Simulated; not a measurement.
TiPbO3:
```
TiPbO3
1.0
    3.93556     0.00000     0.00000
    0.00000     3.93556     0.00000
    0.00000     0.00000     3.93556
Ti Pb O
1 1 3
Direct
  0.50000   0.50000   0.50000
  0.00000   0.00000   0.00000
  0.50000   0.00000   0.50000
  0.00000   0.50000   0.50000
  0.50000   0.50000   0.00000
```

Relaxed with r²SCAN.

### Question
Give the Bader charges and basin volumes of the independent atoms, plane-wave PAW r²SCAN.

### Answer


```
atom  Bader charge (e)  Bader volume (Å³)
----  ----------------  -----------------
Ti1              +2.34                6.8
Pb2              +1.45               18.5
O3               -1.27               11.9
```

Space group Pm-3m (cubic perovskite). This is a known high-temperature phase of the composition, computed here at zero pressure and temperature. The r²SCAN relaxation kept the symmetry of its start. At this level the phase is dynamically unstable (imaginary phonons). The run is not spin-polarised. Spin–orbit coupling is left out wherever it is not named.

Potentials: the earlier of the program's two PAW sets.
